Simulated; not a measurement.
**Question.** Name crystals whose computed values (plane-wave PAW PBEsol) fall in these windows: G_Hill (GPa) 55 to 78; HSE06 gap (eV) 6.1 to 7.8; B₀ by P(V) fit (GPa) 120 to 160.

**Answer.** 

```json
[
 {"crystal": "YOF, R-3m (Y on 6c, O on 6c, F on 6c)", "G_Hill (GPa)": "67.3", "HSE06 gap (eV)": "6.68", "B₀ by P(V) fit (GPa)": "139"}
]
```
Others may fit too.

Standing as an ambient phase not checked: YOF, R-3m (Y on 6c, O on 6c, F on 6c). The cell was relaxed under the symmetry of its start. Rows with no word on spin ran without spin polarisation. Spin–orbit coupling is left out wherever it is not named.

Potentials: the later of the program's two PAW sets.
